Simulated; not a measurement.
A starting guess for AlP:

```yaml
crystal:
  lattice:
    - [0.00000, 2.67522, 2.67522]
    - [2.67522, 0.00000, 2.67522]
    - [2.67522, 2.67522, 0.00000]
  atoms:
    - { symbol: P, position: [0.75000, 0.75000, 0.75000] }
    - { symbol: Al, position: [0.00000, 0.00000, 0.00000] }
```

What pressure does PBEsol (plane waves, PAW) find here?

6.6 GPa.

Cell and atoms are relaxed under the start's symmetry. What changes?

The volume grows by 6.8 % and the energy changes by -26 meV/atom; space group F-43m. Structure at the end of this relaxation, on an 8×8×8 k-mesh:
```yaml
crystal:
  lattice:
    - [0.00000, 2.73482, 2.73482]
    - [2.73482, 0.00000, 2.73482]
    - [2.73482, 2.73482, 0.00000]
  atoms:
    - { symbol: P, position: [0.75000, 0.75000, 0.75000] }
    - { symbol: Al, position: [0.00000, 0.00000, 0.00000] }
```

Symmetry was held in the PBEsol relaxation.

Potentials: the later of the program's two PAW sets.
